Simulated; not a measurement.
Monolayer Mo (buckled honeycomb, P-3m1 in the vacuum cell, 2 atoms) under equal strain ε along x and y, atoms relaxed, DFT-PBE with PAW potentials. Strained cells keep two atoms and their symmetry, so the buckling height relaxes but ripples over larger cells are not allowed; words on stability below refer to the unstrained layer.

| ε (%) | tension xx (N/m) |
|---|---|
| -4 | ? |
| -2 | -2.59 |
| 0 | -0.01 |
| 2 | 2.36 |
| 4 | 4.48 |

### Question
Fit the shown tensions and predict the withheld one.

### Answer
A parabola gives σ = 0.00 + 123.7ε + (-287)ε² N/m, whose slope estimates C11 + C12. At ε = -0.04 that is -5.41 N/m. The run itself gave -4.79 N/m.

The layer was typed in or built on a layer type; whether it exists free-standing was not checked. The PBE relaxation kept the symmetry of its start; its stability against distortions is not shown here. The workflow began spin-polarised and lost its moments.

Potentials: the later of the program's two PAW sets.
